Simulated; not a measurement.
## Rb$_{2}$ThF$_{6}$: settings compared

input.yaml:

```yaml
crystal:
  lattice:
    - [3.476488, 6.021449, 0.0]
    - [-3.476488, 6.021449, 0.0]
    - [0.0, 0.0, 3.887576]
  atoms:
    - { symbol: F, position: [0.22, 0.78, 0.5] }
    - { symbol: F, position: [0.78, 0.0, 0.5] }
    - { symbol: F, position: [0.0, 0.22, 0.5] }
    - { symbol: Rb, position: [0.3333, 0.3334, 0.5] }
    - { symbol: Rb, position: [0.6667, 0.6666, 0.5] }
    - { symbol: F, position: [0.64, 0.36, 0.0] }
    - { symbol: F, position: [0.36, 0.0, 0.0] }
    - { symbol: F, position: [0.0, 0.64, 0.0] }
    - { symbol: Th, position: [0.0, 0.0, 0.0] }
  symmetry: { tolerance: 0.0003 }
kpoints:
  mp_grid: { grid: [3, 3, 5], shift: [0, 0, 0] }
magnetization:
  spin_polarized: false
scf:
  occupations: { method: cold, width: 0.0578 }
hamiltonian:
  pseudopotentials: { kind: paw }
  xc: r2scan
basis:
  ecutwfc: 500
output:
  forces: true
  stress: true
  eigenvalues: true
```

Run with:

```bash
dft run input.yaml --threads 1 --pin off --max-ram 2560MiB --backend cpu --events-out ev --progress --plain --runs-dir out
```

Origin of the cell: a database entry, scaled a little.

Output of this run (shortened):

```
Warning: the atoms were moved onto the symmetric positions of the space group found under crystal.symmetry.tolerance 3.0e-4 (fractional; no operation is sought that the atoms, as they stand i […]
Pseudopotentials: kind: paw
Pseudopotential: F, paw, valence charge 7, recommended cutoff 500 eV (meta_gga), F.paw
Pseudopotential: Rb, paw, valence charge 9, recommended cutoff 500 eV (meta_gga), Rb.paw
Pseudopotential: Th, paw, valence charge 12, recommended cutoff 500 eV (meta_gga), Th.paw
Functional definition: r2SCAN
  exchange = r2scan_x(k0 = k0, k1 = k1, a1 = a1)
  correlation = r2scan_c
Crystal: 9 atoms, lattice volume = 162.761 Å³
Basis set: ecut = 500 eV, 4095 PW (Γ), exchange–correlation on 216×216×120 points (64 copies of the dense FFT grid, shifted against one another)
Bands: 45, of which v1, the nominal top of the filled ones, is band 36 counted from 1 (35 counted from 0)
[… 12 lines left out …]
Initial density: superposition of atomic densities (neutral atoms: chi_scale 0, normalization atom), corrected by the library's trained network
Functional: x = r2scan, c = r2scan; τ floored in thin density (d = 2e-4 eV/Å³)
SCF iter   1: F=—  HF=-24675.866762 eV  Δρ=1.08e-2  dr2=2.50e-1  dr2_τ=1.94e-1
SCF iter   2: F=—  HF=-24675.961877 eV  S|Δr|=    0.00e0  Δρ=4.77e-3  dr2=1.97e-2  dr2_τ=5.42e-3  defer=18
SCF iter   3: F=—  HF=-24675.958571 eV  S|Δr|=    0.00e0  Δρ=1.76e-3  dr2=4.12e-3  dr2_τ=4.91e-4
SCF iter   4: F=—  HF=-24675.957843 eV  S|Δr|=    0.00e0  Δρ=4.17e-4  dr2=1.43e-4  dr2_τ=2.03e-5
SCF iter   5: F=—  HF=-24675.957883 eV  S|Δr|=    0.00e0  Δρ=2.06e-4  dr2=4.53e-5  dr2_τ=4.65e-6
SCF iter   6: F=—  HF=-24675.957795 eV  S|Δr|=    0.00e0  Δρ=4.26e-5  dr2=2.74e-6  dr2_τ=2.87e-7
SCF iter   7: F=—  HF=-24675.957796 eV  S|Δr|=    0.00e0  Δρ=2.08e-5  dr2=7.59e-7  dr2_τ=4.05e-8
SCF iter   8: F=-24675.957796 eV  HF=-24675.957796 eV  S|Δr|=    0.00e0  Δρ=3.24e-6  dr2=1.91e-8  dr2_τ=7.47e-10
SCF 1 converged in 8 iterations: F = -24675.957796 eV  dr2 = 1.91e-8
SCF converged after 8 iterations
Stability not checked: this state was not tested for a lower state beside it, because cold or Methfessel-Paxton smearing, or corrected tetrahedra, fill the levels in a way that the test cannot read (fill_not_monotonic; […]
Free energy (F): -24675.957796 eV
Harris-Foulkes:  -24675.957796 eV  (|F-HF|=6.58e-9)
Internal energy: -24675.957796 eV  (E = F + TS)
E sigma→0 (E₀):  -24675.957796 eV
Fermi energy:    5.590722 eV
--- Per-component energies (eV) ---
  E_band       = -441.302546
  E_kinetic    = 1855.828946
  E_local      = -5258.319117  (includes V_loc(G=0)·N_el)
  E_nonlocal   = 932.586356
  E_hartree    = 1839.656299
  E_xc         = -1101.068038
  E_vxc        = -1199.251819  (∫ρ·V_xc dr)
  E_paw        = -18559.082218  (= ΣΔE_a)
  E_vpaw       = -529.738149  (= ΣTr[D̂ρ^β])
  E_aug_tail   = 0.006171  (compensation charges beyond the density's cutoff)
  E_vtau       = 78.267054  (kinetic-family band-sum trace: ∫τ·v_τ [+ j·A + Jᵃ·Aᵃ] dr)
  E_ewald      = -4385.231789
  E_core_change = -0.334405  (= ΣΔE_core)
  E_smearing   = -0.000000  (= −TS)
  Σ components = -24675.957796   (vs F -24675.957796, Δ=0.00e0)
--- Forces (eV/Å), atoms counted from 1 ---
[… 4 lines left out …]
  atom   5  Rb    -0.000000    -0.000000     0.000000
  atom   6  F      1.478399     0.000000    -0.000000
  atom   7  F     -0.739199    -1.280331     0.000000
  atom   8  F     -0.739199     1.280331     0.000000
  atom   9  Th     0.000000     0.000000    -0.000000
  max |Σ_I F_I| component: 1.19e-16 eV/Å
--- Stress (GPa, compression-positive) ---
       -6.951148       0.000000       0.000000
        0.000000      -6.951148      -0.000000
        0.000000      -0.000000      -5.805295
  P = ⅓ Tr σ = -6.5692 GPa (-65.692 kbar)
```

The same input was run again with these changes:

1. `crystal.symmetry` { tolerance: 0.0003 } → { detect: false }
2. `scf.occupations.width` 0.0578 → default; `scf.occupations.method` cold → tetrahedron
3. `scf.mixing.preconditioner` default → resta; `hamiltonian.dispersion` default → d3bjatm
4. `scf.occupations.method` cold → fermi_dirac; `scf.occupations.width` 0.0578 → 0.3

```json
{"run": "base", "end": "converged", "SCF iterations": "8", "P (GPa)": "-6.57", "max force component (eV/Å)": "1.478", "moment (μB)": "–", "ΔE(σ→0) (meV/atom)": "0"}
{"run": "1", "end": "converged", "SCF iterations": "8", "P (GPa)": "-6.57", "max force component (eV/Å)": "1.478", "moment (μB)": "–", "ΔE(σ→0) (meV/atom)": "0.00"}
{"run": "2", "end": "converged", "SCF iterations": "8", "P (GPa)": "-6.57", "max force component (eV/Å)": "1.478", "moment (μB)": "–", "ΔE(σ→0) (meV/atom)": "0.00"}
{"run": "3", "end": "converged", "SCF iterations": "8", "P (GPa)": "-7.04", "max force component (eV/Å)": "1.478", "moment (μB)": "–", "ΔE(σ→0) (meV/atom)": "–"}
{"run": "4", "end": "converged", "SCF iterations": "8", "P (GPa)": "-6.57", "max force component (eV/Å)": "1.478", "moment (μB)": "–", "ΔE(σ→0) (meV/atom)": "0.10"}
```

Energies are compared only where functional, datasets, charge and starting cell are the same.

Caveats of the base run: no spin-orbit coupling, though heavy elements are present.

Run 2: forces and stress under tetrahedra may miss the slope of the energy.
Run 4: wide smearing.

The base run ran for 14 s on 1 thread of Arm Neoverse V2, on a shared host, peak memory 0.73 GiB, from the program's own first density.
